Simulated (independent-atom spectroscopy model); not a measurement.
**Ion backscattering of Rb₂TlIrF₆**

Material: Rb₂TlIrF₆, density 5.885 g/cm³ (from a DFT-relaxed cell). Calculated for a thin film: kinematic factor at the mean atomic weight, Rutherford cross section in the laboratory frame with L'Ecuyer screening, area = atoms × cross section. Energy loss, isotope splitting and nuclear resonances are left out, resolution is ideal, and atoms about as light as the ion give no peak.

Input settings:

```yaml
task: "rbs"
elements: ["Rb", "Tl", "Ir", "F"]
counts: [2, 1, 1, 6]
density: 5.885   # g/cm^3
ion: "Li"
ion_energy: 2.0   # MeV
scattering_angle: 170   # deg
```

Conditions: 2 MeV ⁷Li ions, scattering angle 170°.

| energy (keV) | assignment | relative intensity | kinematic factor | cross section (b/sr) |
| --- | --- | --- | --- | --- |
| 429 | F | 5.7 | 0.2146 | 0.179 |
| 1443 | Rb | 42.0 | 0.7214 | 3.96 |
| 1730 | Ir | 90.5 | 0.8651 | 17.1 |
| 1745 | Tl | 100.0 | 0.8726 | 18.9 |

**Question.** How do the shares of the listed intensity compare with the atomic fractions?

**Answer.** Tl: 42.0 % of the intensity, 10.0 % of the atoms; Ir: 38.0 % of the intensity, 10.0 % of the atoms; Rb: 17.6 % of the intensity, 20.0 % of the atoms; F: 2.4 % of the intensity, 60.0 % of the atoms. The Rutherford cross section grows roughly as Z².
